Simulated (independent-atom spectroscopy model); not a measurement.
Simulated ion backscattering from a thin film (Rutherford cross sections with L'Ecuyer screening, mean atomic weights, no energy loss or resonances); ideal resolution, and atoms about as light as the ion give no peak. Conditions: 2 MeV ⁴He ions, scattering angle 150°.

Task: Which composition gives this spectrum?

```
energy (keV)  relative intensity
        1794                93.9
        1861               100.0
```

In this model the signal per atom, relative to the largest, is 0.469 for the peak at 1794, 1.00 for the peak at 1861.

A. Ba₃Pb₅
B. BaPb
C. Ba₂Pb
D. BaPb₃

Result: C. Assignments: 1794 Ba, 1861 Pb. Intensity over signal per atom gives Ba 93.9/0.469 ≈ 200, Pb 100.0/1.00 ≈ 100, in the ratio 2 : 1.
